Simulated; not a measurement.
According to the unnamed program at the r²SCAN level (PAW), TeMo in the rock salt structure (Fm-3m) relaxes to a = 5.549 Å. Mo has 6 nearest neighbours from 2.77 Å (octahedral); Te has 6 nearest neighbours from 2.77 Å (octahedral). Its formation energy from the elements is 0.92 eV/atom, with no fitted shifts.

Electronic character: metallic (no gap). Gap from r²SCAN with spin–orbit coupling: none (metallic).

An equation-of-state fit gives a bulk modulus of 118 GPa. The relaxed-ion elastic constants in GPa are C11 = 277, C12 = 39.1, C44 = -58.9. Bader charges are Mo +0.63, Te -0.63 e.

The start of the workflow was typed in or built on a structure type; neither database checked (COD, Materials Project) lists it. It is a hypothetical cell. The cell was relaxed with r²SCAN under the symmetry of its start. At this level the phase is mechanically unstable. No spin polarisation was allowed. Its formation energy is positive at this level, so it is also unstable against decomposition into the elements. As this level gives no gap, shear constants depend on the k-mesh and smearing (Fermi–Dirac, 0.1 eV here). On the denser mesh and wider smearing of the elastic run this cell carries a stress of 0.6 GPa. The references for the formation energy are bcc Mo and trigonal Te at the same level. Spin–orbit coupling is left out wherever it is not named.

Potentials: the earlier of the program's two PAW sets. The files were generated under PBE; for other functionals the program regenerates the frozen cores, and for LDA and PBEsol the local potential too.
